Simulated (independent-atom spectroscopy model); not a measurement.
Calculated for a thin film: kinematic factor at the mean atomic weight, Rutherford cross section in the laboratory frame with L'Ecuyer screening, area = atoms × cross section. Energy loss, isotope splitting and nuclear resonances are left out, resolution is ideal, and atoms about as light as the ion give no peak. Conditions: 2 MeV ⁴He ions, scattering angle 160°.

Question: Which composition gives this spectrum?

```csv
energy (keV),relative intensity
155,0.13
742,11.1
1675,43.0
1692,100.0
```

In this model the signal per atom, relative to the largest, is 0.00251 for the peak at 155, 0.0340 for the peak at 742, 0.859 for the peak at 1675, 1.00 for the peak at 1692.

A. Sr₃Li₂Nb₄O₁₃
B. Sr₂LiNb₃O₁₀
C. Sr₂Li₂Nb₄O₁₃
D. Sr₃LiNbO₆

Answer: C. Assignments: 155 Li, 742 O, 1675 Sr, 1692 Nb. Intensity over signal per atom gives Li 0.13/0.00251 ≈ 50, O 11.1/0.0340 ≈ 320, Sr 43.0/0.859 ≈ 50, Nb 100.0/1.00 ≈ 100, in the ratio 2 : 13 : 2 : 4.
